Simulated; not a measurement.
## Computed properties of BeSnN2

BeSnN$_{2}$:
```xyz
4
Lattice="1.5200 0.8776 4.7884 -1.5200 0.8776 4.7884 0.0000 -1.7552 4.7884" Properties=species:S:1:pos:R:3 pbc="T T T"
Be     0.0000     0.0000     0.0000
Sn     0.0000     0.0000     7.1826
N      0.0000     0.0000    10.6657
N      0.0000     0.0000     3.6995
```

Space group R-3m (No. 166); conventional cell a = b = 3.040 Å, c = 14.365 Å, α = β = 90.00°, γ = 120.00°.

Method: DFT-PBE+D3(BJ) with PAW potentials. Geometry: relaxed at this level of theory. Other levels are named where they apply.

### Cell and energy

- Volume per atom: 9.58 Å³
- Density: 6.75 g/cm³
- Formation energy from the elements (no fitted shifts): 144 meV/atom

### Electronic structure

- Band gap = 1.62 eV (indirect)
- Valence-band maximum = on the Γ–S0 line, 49 % of the way from Γ (k = 0.000, 0.169, -0.169 in fractions of the reciprocal vectors)
- Conduction-band minimum = at F (3 equivalent valleys)
- Smallest direct gap on the standard path = 1.77 eV
- Electron effective mass = 0.32, 0.32, 0.75 mₑ (principal values)
- Electron effective mass with spin–orbit coupling = 0.32, 0.32, 0.75 mₑ (principal values)
- Gap with spin–orbit coupling = 1.62 eV

### Mechanics

* **Bulk modulus (Birch–Murnaghan fit)**: 196 GPa
* **Pressure derivative B′**: 4.3

The start of the workflow was typed in or built on a structure type; neither database checked (COD, Materials Project) lists it. Whether it is the stable phase at ambient conditions was not checked. The PBE+D3(BJ) relaxation kept the symmetry of its start; its stability against distortions is not shown here. The references are the lowest solids computed at this level, not always the standard phases (solids in place of the gases). Spin–orbit coupling is left out wherever it is not named.

Potentials: the later of the program's two PAW sets.
